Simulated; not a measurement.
Input:

Input:
```yaml
crystal:
  lattice:
    - [3.4822896564, 0.0, 0.0]
    - [-1.7411448282, 3.0157513058, 0.0]
    - [0.0, 0.0, 5.8634092082]
  atoms:
    - { symbol: Se, position: [0.3333333333, 0.6666666667, 0.2648332047] }
    - { symbol: Se, position: [0.6666666667, 0.3333333333, 0.7351667953] }
    - { symbol: Ti, position: [0.0, 0.0, 0.0] }
kpoints:
  mp_grid: { grid: [14, 14, 7] }
  band_path:
    path:
      - [[0.0, 0.0, 0.0], [0.5, 0.0, 0.0], [0.3333333333, 0.3333333333, 0.0], [0.0, 0.0, 0.0], [0.0, 0.0, 0.5], [0.5, 0.0, 0.5], [0.3333333333, 0.3333333333, 0.5], [0.0, 0.0, 0.5]]  # Γ-M-K-Γ-A-L-H-A
      - [[0.5, 0.0, 0.5], [0.5, 0.0, 0.0]]  # L-M
      - [[0.3333333333, 0.3333333333, 0.5], [0.3333333333, 0.3333333333, 0.0]]  # H-K
    npoints: 12
basis: { xc_grid: 2 }
hamiltonian:
  xc: pbe
  dispersion: d3bj
  pseudopotentials: { kind: paw }
scf:
  n_extra_bands: 8
  convergence: { dr2_threshold: 0.0000000001 }
  occupations: { method: gaussian, width: 0.05 }
checkpoint: { write: metal.run }
output:
  forces: true
  stress: true
  eigenvalues: true
  cutoff_correction: 700 eV
  dos:
    e_range: [-15.0, 12.0]
    de: 0.05
    nscf_kmesh: { grid: [21, 21, 11] }
    projected: { site_lists: { cell: [Se, Ti] } }
```

Output (shortened):

```
Pseudopotential: Se, paw, valence charge 16
Pseudopotential: Ti, paw, valence charge 12
Functional definition: PBE
Crystal: 3 atoms, lattice volume = 61.576 Å³
Basis set: ecut = 420 eV, 1189 PW (Γ), exchange–correlation on 48×48×80 points (8 copies of the dense FFT grid, shifted against one another)
Bands: 30, of which v1, the nominal top of the filled ones, is band 22 counted from 1 (21 counted from 0)
Symmetry: 12 space group operations
Space group: P-3m1 (ITA 164), of the structure as read, at distance tolerance 3.9e-5 Å
k-points: 144 of 1372
SCF iter   1: F=—  HF=-13442.471744 eV  |F-HF|=—  |Δ(HF+E_count)|=         —  Δρ=3.04e-3  dr2=1.39e-2  ethr=1.77e-3  ⟨swp⟩=5.5  Hψ=17953  notcnv=0  defer=74
preconditioner: auto → LDOS
SCF iter   2: F=—  HF=-13442.475421 eV  |F-HF|=—  |Δ(HF+E_count)|=   3.68e-3  Δρ=5.30e-3  dr2=4.19e-2  ethr=3.15e-5  ⟨swp⟩=2.0  Hψ=6343  notcnv=0  defer=419
SCF iter   3: F=—  HF=-13442.470971 eV  |F-HF|=—  |Δ(HF+E_count)|=   4.45e-3  Δρ=3.91e-4  dr2=1.63e-4  ethr=3.15e-5  ⟨swp⟩=2.0  Hψ=5464  notcnv=0  defer=419
SCF iter   4: F=—  HF=-13442.470950 eV  |F-HF|=—  |Δ(HF+E_count)|=   2.08e-5  Δρ=4.22e-5  dr2=2.42e-6  ethr=3.70e-7  ⟨swp⟩=2.1  Hψ=5017  notcnv=0  defer=419
SCF iter   5: F=—  HF=-13442.470996 eV  |F-HF|=—  |Δ(HF+E_count)|=   4.62e-5  Δρ=2.03e-5  dr2=3.35e-7  ethr=5.50e-9  ⟨swp⟩=2.4  Hψ=6737  notcnv=0  defer=419
SCF iter   6: F=—  HF=-13442.470996 eV  |F-HF|=—  |Δ(HF+E_count)|=   1.02e-7  Δρ=2.81e-6  dr2=3.02e-9  ethr=7.62e-10  ⟨swp⟩=2.0  Hψ=5474  notcnv=0  defer=419
SCF iter   7: F=—  HF=-13442.470996 eV  |F-HF|=—  |Δ(HF+E_count)|=   3.52e-9  Δρ=9.13e-7  dr2=7.12e-10  ethr=6.85e-12  ⟨swp⟩=2.0  Hψ=6925  notcnv=0  defer=419
SCF iter   8: F=-13442.470996 eV  HF=-13442.470996 eV  |F-HF|=2.55e-11  |Δ(HF+E_count)|=  1.62e-10  Δρ=2.35e-7  dr2=4.78e-11  ethr=1.00e-12  ⟨swp⟩=6.7  Hψ=19880  notcnv=0
SCF 1 converged in 8 iterations: F = -13442.470996 eV  dr2 = 4.78e-11
NSCF: frozen V_eff on 111 k-points
NSCF: frozen V_eff on 473 k-points
SCF converged after 8 iterations
Free energy (F): -13442.470996 eV
Harris-Foulkes:  -13442.470996 eV  (|F-HF|=2.55e-11)
Internal energy: -13442.469977 eV  (E = F + TS)
E sigma→0 (E₀):  -13442.470487 eV
Entropy (-TS):   -0.001019 eV (-0.340 meV/atom)
Estimated correction to a cutoff of 700 eV: -0.002828 eV
Fermi energy:    10.524560 eV
--- Per-component energies (eV) ---
  E_band       = -886.828305
  E_kinetic    = 510.981292
  E_local      = -5519.833499  (includes V_loc(G=0)·N_el)
  E_nonlocal   = -1184.898689
  E_hartree    = 2679.332000
  E_xc         = -307.637505
  E_vxc        = -320.667300  (∫ρ·V_xc dr)
  E_paw        = -4869.087440  (= ΣΔE_a)
  E_vpaw       = 268.926952  (= ΣTr[D̂ρ^β])
  E_aug_tail   = -0.001091  (compensation charges beyond the density's cutoff)
  E_ewald      = -4749.973401
  E_disp       = -1.351643  (pairwise vdW)
  E_smearing   = -0.001019  (= −TS)
  E_closure    =  0.000000  (closes the sum)
  Σ components = -13442.470996   (vs F -13442.470996, Δ=0.00e0)
  [band-id]    e_kinetic+e_local+e_nonlocal+2·e_hartree+e_vxc+e_vpaw+e_augmentation_tail = -886.828337   (vs E_band -886.828305, Δ=-3.15e-5)
--- Forces (eV/Å), atoms counted from 1 ---
  atom   1  Se     0.00000000     0.00000000    -0.00000046
  atom   2  Se     0.00000000     0.00000000     0.00000046
  atom   3  Ti     0.00000000     0.00000000     0.00000000
  max |Σ_I F_I| component: 1.73e-18 eV/Å
--- Stress (GPa, compression-positive) ---
        0.000606       0.000000       0.000000
        0.000000       0.000606       0.000000
        0.000000       0.000000      -0.001704
  P = ⅓ Tr σ = -0.0002 GPa (-0.002 kbar)
--- Band table (eV; the first three rows and the last of 144) ---
  k-point 0: bands = ["-46.9815", "-36.8507", "-36.8507", "-36.8503", "-36.8503", "-36.8432", "-36.8432", "-36.8427", "-36.8427", "-36.8398", "-36.8393", "-23.2211", "-23.2037", "-23.2037", "-3.6989", "-2.0854", "4.8399", "8.2674", "8.2674", "10.8761", …
  k-point 1: bands = ["-46.9815", "-36.8508", "-36.8508", "-36.8502", "-36.8502", "-36.8432", "-36.8432", "-36.8427", "-36.8427", "-36.8398", "-36.8393", "-23.2211", "-23.2037", "-23.2037", "-3.6393", "-2.1931", "5.0642", "8.2818", "8.2818", "10.1156", …
  k-point 2: bands = ["-46.9815", "-36.8510", "-36.8510", "-36.8500", "-36.8500", "-36.8432", "-36.8432", "-36.8428", "-36.8428", "-36.8397", "-36.8394", "-23.2211", "-23.2037", "-23.2037", "-3.4669", "-2.4678", "5.6813", "8.3153", "8.3153", "9.0187", …
  k-point 143: bands = ["-46.9717", "-36.8506", "-36.8498", "-36.8498", "-36.8485", "-36.8432", "-36.8431", "-36.8429", "-36.8425", "-36.8383", "-36.8383", "-23.2838", "-23.2675", "-23.1939", "-1.7937", "-1.7172", "5.9190", "6.0342", "6.7676", "7.2651", …
```

Cost: about 70 core-seconds (a rough figure) on shared cores.

The PBE+D3(BJ) relaxation kept the symmetry of its start; of distortions, only those at the zone centre were tested. The run is not spin-polarised. Spin–orbit coupling is left out wherever it is not named.

Potentials: the later of the program's two PAW sets.

The program is a plane-wave DFT code.
